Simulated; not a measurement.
A run. Input:

Input:
```yaml
crystal:
  lattice:
    - [0.0083439046, 5.6765411449, 0.0]
    - [4.2458434689, 0.0, 0.0]
    - [-2.1085806106, -1.4549916723, -6.173215119]
  atoms:
    - { symbol: Bi, position: [0.3164182698, 0.1580953981, 0.315345023] }
    - { symbol: Bi, position: [0.6835817302, 0.8419046019, 0.684654977] }
    - { symbol: Bi, position: [0.7922602799, 0.5735420058, 0.1443230698] }
    - { symbol: Bi, position: [0.2077397201, 0.4264579942, 0.8556769302] }
    - { symbol: Pd, position: [0.8323912093, 0.2237273519, 0.4469749051] }
    - { symbol: Pd, position: [0.1676087907, 0.7762726481, 0.5530250949] }
kpoints:
  mp_grid: { grid: [8, 10, 7] }
basis: { xc_grid: 2 }
hamiltonian:
  xc: pbesol
  pseudopotentials: { kind: paw }
scf:
  occupations: { method: gaussian, width: 0.1 }
relax:
  f_tol: 0.002
  max_steps: 60
  cell: { stress_tol: 0.008 }
output: { eigenvalues: true }
```

Output (shortened):

```
Pseudopotential: Bi, paw, valence charge 15
Pseudopotential: Pd, paw, valence charge 18
Functional definition: PBEsol
Crystal: 6 atoms, lattice volume = 148.785 Å³
Basis set: ecut = 420 eV, 2891 PW (Γ), exchange–correlation on 80×60×90 points (8 copies of the dense FFT grid, shifted against one another)
Bands: 58, of which v1, the nominal top of the filled ones, is band 48 counted from 1 (47 counted from 0)
Symmetry: 2 space group operations
Space group: P-1 (ITA 2), of the structure as read, at distance tolerance 5.3e-5 Å
k-points: 282 of 560
SCF 1 converged in 7 iterations: F = -62782.915364 eV  dr2 = 5.61e-8
relax step   1: F+E_penalty+E_count = -62782.91536411 eV  Δ(F+E_penalty+E_count) = +0.000e0 eV  max|allowed force component| = 2.564e-2 eV/Å  Δτ_max = 0.0000 Å  P = +0.013 GPa  Ω = 148.785 Å³  (7 SCF iters, dr2 threshold 1.00e-7 eV, accepted)
Crystal: 6 atoms, lattice volume = 148.873 Å³
Basis set: ecut = 420 eV, 2901 PW (Γ), exchange–correlation on 80×60×90 points (8 copies of the dense FFT grid, shifted against one another)
SCF 2 converged in 6 iterations: F = -62782.916869 eV  dr2 = 4.59e-8
relax step   2: F+E_penalty+E_count = -62782.91686855 eV  Δ(F+E_penalty+E_count) = -1.504e-3 eV  max|allowed force component| = 1.828e-2 eV/Å  Δτ_max = 0.0173 Å  P = -0.029 GPa  Ω = 148.873 Å³  energy of the carried Pulay correction = -2.042e-5 eV  (6 SCF …
Crystal: 6 atoms, lattice volume = 148.871 Å³
Basis set: ecut = 420 eV, 2897 PW (Γ), exchange–correlation on 80×60×90 points (8 copies of the dense FFT grid, shifted against one another)
SCF 3 converged in 6 iterations: F = -62782.917029 eV  dr2 = 4.15e-9
relax step   3: F+E_penalty+E_count = -62782.91702911 eV  Δ(F+E_penalty+E_count) = -1.606e-4 eV  max|allowed force component| = 1.598e-2 eV/Å  Δτ_max = 0.0063 Å  P = +0.061 GPa  Ω = 148.871 Å³  energy of the carried Pulay correction = -1.981e-5 eV  (6 SCF …
Crystal: 6 atoms, lattice volume = 148.938 Å³
Basis set: ecut = 420 eV, 2899 PW (Γ), exchange–correlation on 80×60×90 points (8 copies of the dense FFT grid, shifted against one another)
SCF 4 converged in 6 iterations: F = -62782.917096 eV  dr2 = 2.97e-10
relax step   4: F+E_penalty+E_count = -62782.91709593 eV  Δ(F+E_penalty+E_count) = -6.682e-5 eV  max|allowed force component| = 2.186e-3 eV/Å  Δτ_max = 0.0017 Å  P = -0.012 GPa  Ω = 148.938 Å³  energy of the carried Pulay correction = -3.526e-5 eV  (6 SCF …
Crystal: 6 atoms, lattice volume = 148.885 Å³
SCF 5 converged in 6 iterations: F = -62782.917116 eV  dr2 = 1.99e-10
relax step   5: F+E_penalty+E_count = -62782.91711568 eV  Δ(F+E_penalty+E_count) = -1.975e-5 eV  max|allowed force component| = 3.985e-4 eV/Å  Δτ_max = 0.0010 Å  P = +0.010 GPa  Ω = 148.885 Å³  energy of the carried Pulay correction = -2.315e-5 eV  (6 SCF …
Crystal: 6 atoms, lattice volume = 148.915 Å³
SCF 6 converged in 6 iterations: F = -62782.917110 eV  dr2 = 3.88e-11
relax step   6: F+E_penalty+E_count = -62782.91711028 eV  Δ(F+E_penalty+E_count) = +5.398e-6 eV  max|allowed force component| = 4.178e-4 eV/Å  Δτ_max = 0.0002 Å  P = -0.002 GPa  Ω = 148.915 Å³  energy of the carried Pulay correction = -2.996e-5 eV  (6 SCF …
Crystal: 6 atoms, lattice volume = 148.915 Å³
SCF 7 converged in 10 iterations: F = -62782.917143 eV  dr2 = 7.91e-17
relax step   7: F+E_penalty+E_count = -62782.91714328 eV  Δ(F+E_penalty+E_count) = -3.300e-5 eV  max|allowed force component| = 4.336e-4 eV/Å  Δτ_max = 0.0000 Å  P = -0.002 GPa  Ω = 148.915 Å³  stress off target by 3.96e-3 GPa  SCF on the basis re-selected at …
SCF converged after 10 iterations
Stability not checked: this state was not tested for a lower state beside it, because too few of the mixer's solves of this state at the end of the SCF gave a …
Free energy (F): -62782.917143 eV
Harris-Foulkes:  -62782.917143 eV  (|F-HF|=7.28e-12)
Internal energy: -62782.904828 eV  (E = F + TS)
E sigma→0 (E₀):  -62782.910986 eV
Entropy (-TS):   -0.012315 eV (-2.053 meV/atom)
Fermi energy:    13.742621 eV
--- Per-component energies (eV) ---
  E_band       = -719.779940
  E_kinetic    = 2243.291467
  E_local      = -11302.469616  (includes V_loc(G=0)·N_el)
  E_nonlocal   = 2688.059991
  E_hartree    = 4232.946354
  E_xc         = -938.684293
  E_vxc        = -1001.998071  (∫ρ·V_xc dr)
  E_paw        = -49410.556505  (= ΣΔE_a)
  E_vpaw       = -1812.554991  (= ΣTr[D̂ρ^β])
  E_aug_tail   = -0.001428  (compensation charges beyond the density's cutoff)
  E_ewald      = -10296.454854
  E_core_change = 0.964057  (= ΣΔE_core)
  E_smearing   = -0.012315  (= −TS)
  E_closure    = 0.000000  (closes the sum)
  Σ components = -62782.917143   (vs F -62782.917143, Δ=0.00e0)
--- Forces (eV/Å), atoms counted from 1 ---
  atom   1  Bi     0.00004344    -0.00023107     0.00006964
  atom   2  Bi    -0.00004344     0.00023107    -0.00006964
  atom   3  Bi     0.00004666     0.00010140     0.00013868
  atom   4  Bi    -0.00004666    -0.00010140    -0.00013868
  atom   5  Pd    -0.00000840     0.00043358    -0.00022516
  atom   6  Pd     0.00000840    -0.00043358     0.00022516
  max |Σ_I F_I| component: 0.00e0 eV/Å
--- Stress (GPa, compression-positive) ---
        0.000527       0.000265       0.000171
        0.000265      -0.003399       0.000739
        0.000171       0.000739      -0.002976
  P = ⅓ Tr σ = -0.0019 GPa (-0.019 kbar)
--- Band table (eV; the first three rows and the last of 282) ---
  k-point 0: bands = ["-70.8471", "-70.8346", "-36.6848", "-36.6453", "-36.6000", "-36.5995", "-36.5809", "-36.5801", "-9.1536", "-9.1255", "-9.1174", "-9.1105", "-9.1059", "-9.0994", "-9.0869", "-9.0868", "-9.0691", "-9.0675", "-9.0578", "-9.0294", …
  k-point 1: bands = ["-70.8471", "-70.8346", "-36.6848", "-36.6453", "-36.6000", "-36.5995", "-36.5809", "-36.5801", "-9.1548", "-9.1266", "-9.1161", "-9.1122", "-9.1058", "-9.0989", "-9.0891", "-9.0866", "-9.0684", "-9.0683", "-9.0570", "-9.0296", …
  k-point 2: bands = ["-70.8471", "-70.8346", "-36.6848", "-36.6453", "-36.6000", "-36.5995", "-36.5809", "-36.5801", "-9.1574", "-9.1282", "-9.1172", "-9.1127", "-9.1058", "-9.0952", "-9.0946", "-9.0872", "-9.0717", "-9.0667", "-9.0554", "-9.0296", …
  k-point 281: bands = ["-70.8408", "-70.8408", "-36.6755", "-36.6751", "-36.5921", "-36.5918", "-36.5792", "-36.5784", "-9.1484", "-9.1314", "-9.1213", "-9.1122", "-9.1014", "-9.0975", "-9.0827", "-9.0733", "-9.0655", "-9.0555", "-9.0535", "-9.0312", …
--- Relaxed structure (6 steps of the walk, 6 accepted, 1 SCFs on fresh bases) ---
  F+E_penalty+E_count = -62782.91714328 eV   max|allowed force component| = 4.336e-4 eV/Å   (the final SCF, on the basis selected at the relaxed cell)
  cell:  # Å, volume = 148.9147 Å³
    - [0.003330118140858252, 5.646349151117498, -0.008651897992317074]
    - [4.25927005152685, -0.00376986303283911, 0.0077638734831302425]
    - [-2.125244902197517, -1.4359571682890993, -6.193717297645533]
  atoms:
    - { symbol: Bi, position: [0.31477567195275813, 0.15675507920249337, 0.3135900357967176] }
    - { symbol: Bi, position: [0.6852243280472421, 0.8432449207975068, 0.6864099642032826] }
    - { symbol: Bi, position: [0.7925457599604961, 0.5729506829915597, 0.14661159689628828] }
    - { symbol: Bi, position: [0.20745424003950408, 0.4270493170084405, 0.8533884031037119] }
    - { symbol: Pd, position: [0.8314699349978839, 0.22372770326920374, 0.4477340966253135] }
    - { symbol: Pd, position: [0.16853006500211629, 0.7762722967307962, 0.5522659033746867] }
```

Cost: very roughly 14 core-minutes on shared cores.

Space group C2/m. The first step of the workflow began from a Materials Project structure, measured or hypothetical; the Crystallography Open Database files this formula in space group No. 12, but the cells were not matched. Its standing as an ambient phase is unchecked. The cell was relaxed with PBEsol under the symmetry of its start; whether a distortion lowers the energy is not shown. No spin polarisation was allowed. Point labels and valley counts follow the cell and symmetry of the run, lower than the named group. Scalar-relativistic: spin–orbit coupling is off unless named, which matters more the heavier the elements.

Potentials: the later of the program's two PAW sets.

The program is a plane-wave DFT code.
